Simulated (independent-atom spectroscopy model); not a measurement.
X-ray reflectivity of C / Si

Calculated: specular X-ray reflectivity by Parratt recursion with Névot-Croce roughness and Henke factors; no beam divergence or background; θ is the grazing angle of incidence, not 2θ. Photon energy 17479.3 eV; layers from the top.

```
layer  density (g/cm³)  thickness (nm)  roughness of its top (nm)
    C             2.07            11.6                       0.49
   Si             2.33       substrate                       0.35
```

```tsv
θ (°)	log₁₀ R
0.09	0.00
0.13	-1.64
0.17	-2.01
0.21	-2.39
0.25	-2.89
0.29	-3.28
0.33	-3.37
0.37	-3.53
0.41	-3.87
0.45	-4.20
0.49	-4.25
0.53	-4.31
0.57	-4.55
0.61	-4.91
0.65	-5.00
0.69	-4.98
0.73	-5.14
0.77	-5.49
0.81	-5.70
0.85	-5.63
0.89	-5.70
0.93	-6.01
0.97	-6.37
1.01	-6.30
1.05	-6.27
1.09	-6.50
1.13	-6.97
1.17	-7.03
1.21	-6.88
1.25	-7.01
1.29	-7.48
1.33	-7.84
1.37	-7.56
1.41	-7.56
1.45	-7.94
1.49	-8.68
1.53	-8.34
1.57	-8.16
1.61	-8.41
```

The reflectivity stays below one half from 0.13° on. Away from its ends the grid shows 6 minima deeper than 0.02 in log₁₀ R, and log₁₀ R is -8.4 at 1.61°.
